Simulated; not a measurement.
How settings move the G0W0 gap of KLiF₂ (ordering on rocksalt)

KLiF₂ as one 4-atom ordering (R-3m) on the rocksalt lattice, relaxed with r2SCAN; one-shot G0W0 without spin-orbit coupling. The calculation is spin-unpolarised, and the structure need not be a phase that has been made.

```cif
data_structure
_symmetry_space_group_name_H-M 'R-3m:H'
_symmetry_Int_Tables_number 166
_cell_length_a 3.2446
_cell_length_b 3.2446
_cell_length_c 16.9467
_cell_angle_alpha 90.000
_cell_angle_beta 90.000
_cell_angle_gamma 120.000
_cell_volume 154.50
loop_
_atom_site_label
_atom_site_type_symbol
_atom_site_symmetry_multiplicity
_atom_site_Wyckoff_symbol
_atom_site_fract_x
_atom_site_fract_y
_atom_site_fract_z
_atom_site_occupancy
Li1 Li 3 a 0.00000 0.00000 0.00000 1
K1 K 3 b 0.33333 0.66667 0.16667 1
F1 F 6 c 0.00000 0.00000 0.26895 1
```

Gaps are read over the mesh points alone. G0W0 values are finite-basis, finite-mesh values.

| start | potentials | frequency model | mesh | empty bands | screening cutoff (eV) | Kohn-Sham gap (eV) | G0W0 gap (eV) | rough cost |
| --- | --- | --- | --- | --- | --- | --- | --- | --- |
| PBE | PAW | contour deformation | 4×4×4 | 83 | 80 | 6.70 | 10.20 | 50 core-seconds |
| PBE | PAW | contour deformation | 4×4×4 | 193 | 140 | 6.70 | 10.27 | 2.7 core-minutes |
| PBE | PAW | contour deformation | 4×4×4 | 355 | 210 | 6.70 | 10.41 | 9 core-minutes |
| HSE06 | PAW | contour deformation | 4×4×4 | 193 | 140 | 8.77 | 11.17 | 5 core-minutes |
| LDA | PAW | contour deformation | 4×4×4 | 193 | 140 | 6.36 | 10.27 | 2.6 core-minutes |
| r2SCAN | PAW | contour deformation | 4×4×4 | 193 | 140 | 7.45 | 10.65 | 2.9 core-minutes |
| PBE | PAW | Godby-Needs pole | 4×4×4 | 193 | 140 | 6.70 | 10.26 | 4 core-minutes |
| PBE | PAW | contour deformation | 8×8×8 | 83 | 80 | 6.70 | 10.21 | 40 core-minutes |
| PBE | norm-conserving | contour deformation | 4×4×4 | 193 | 140 | 6.69 | 10.25 | 9 core-minutes |

G0W0 moves the gap on the mesh from 6.70 eV (PBE) to 10.41 eV (direct at Γ). Renormalisation factors Z lie between 0.79 and 0.88.

Raising bands and cutoff together moves the gap by +0.07 eV (80 to 140 eV), then +0.14 eV (140 to 210 eV); the last step is still large, so the basis limit isn't reached. Starting from HSE06 (8.77 eV against PBE's 6.70 eV) gives 11.17 eV, +0.90 eV from G0W0@PBE at the same screening cutoff. Starting from LDA (6.36 eV against PBE's 6.70 eV) gives 10.27 eV, 0.00 eV from G0W0@PBE at the same screening cutoff. Starting from r2SCAN (7.45 eV against PBE's 6.70 eV) gives 10.65 eV, +0.38 eV from G0W0@PBE at the same screening cutoff. The Godby-Needs plasmon pole differs from contour deformation by -0.01 eV. An 8×8×8 mesh in place of 4×4×4 changes the opening over PBE by 0.00 eV (the gap on the mesh by +0.01 eV). Norm-conserving potentials (wave cutoff 1320 eV against 420 eV) shift the quasiparticle gap by -0.02 eV and the PBE gap by -0.01 eV. r2SCAN runs take a wave cutoff of 500 eV.

Hardware for the timed runs behind this: 2 threads of Arm Neoverse V1. The hosts were shared, and the program was a development build.
